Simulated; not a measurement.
Hf$_{2}$NO$_{2}$:
```yaml
crystal:
  lattice:
    - [3.20710, 0.00000, 0.00000]
    - [-1.60355, 2.77743, 0.00000]
    - [0.00000, 0.00000, 36.00000]
  atoms:
    - { symbol: O, position: [0.33333, 0.66667, 0.43598] }
    - { symbol: Hf, position: [0.66667, 0.33333, 0.46300] }
    - { symbol: N, position: [0.00000, 0.00000, 0.50000] }
    - { symbol: Hf, position: [0.33333, 0.66667, 0.53700] }
    - { symbol: O, position: [0.66667, 0.33333, 0.56402] }
```
Free-standing layer in the xy plane with vacuum along z and no interaction between images.

Relaxed with r²SCAN+D4.

Q: All from r²SCAN+D4 in a plane-wave PAW code, unless another level is named. Give the electronic character.

A: metallic.

Q: Predict the gap with spin–orbit coupling.

A: none.

Q: Next, the work function?

A: 4.39 eV.

Space group P-3m1 (M2XT2 MXene (fcc sites)-type). The layer was typed in or built on a layer type; whether it exists free-standing was not checked. The cell was relaxed with r²SCAN+D4 under the symmetry of its start; its stability against distortions is not shown here. The workflow began spin-polarised and lost its moments. Scalar-relativistic: spin–orbit coupling is off unless named, which matters more the heavier the elements.

Potentials: the later of the program's two PAW sets.
